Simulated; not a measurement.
Given:

HoSb:
```
CELL_PARAMETERS angstrom
      0.00000     3.09732     3.09732
      3.09732     0.00000     3.09732
      3.09732     3.09732     0.00000
ATOMIC_POSITIONS crystal
  Ho 0.00000 0.00000 0.00000
  Sb 0.50000 0.50000 0.50000
```
The run started spin-polarised and ended ferromagnetic.

This is the r²SCAN-relaxed structure.

Question: All from r²SCAN in a plane-wave PAW code, unless another level is named. Predict the electronic character.

Answer: metallic (no gap).

Question: What about the density of states at the Fermi level?

Answer: 2.2 states/eV per atom (mean over ±0.08 eV).

Space group Fm-3m (rock salt). The first step of the workflow began from a Materials Project structure, measured or hypothetical; the Crystallography Open Database files this formula in space group No. 225, but the cells were not matched. Its standing as an ambient phase is unchecked. Symmetry was held in the r²SCAN relaxation; whether a distortion lowers the energy is not shown. Spin order of the final state: ferromagnetic, the only order run, not a proven ground state. The cell computed holds one magnetic atom, so no antiferromagnetic order was within reach. Caveat: open 4f shells can settle in a state that is not the lowest. Other orbital occupations within this spin state were not tried. No Hubbard U is applied. Spin–orbit coupling is left out wherever it is not named.

Potentials: the later of the program's two PAW sets.
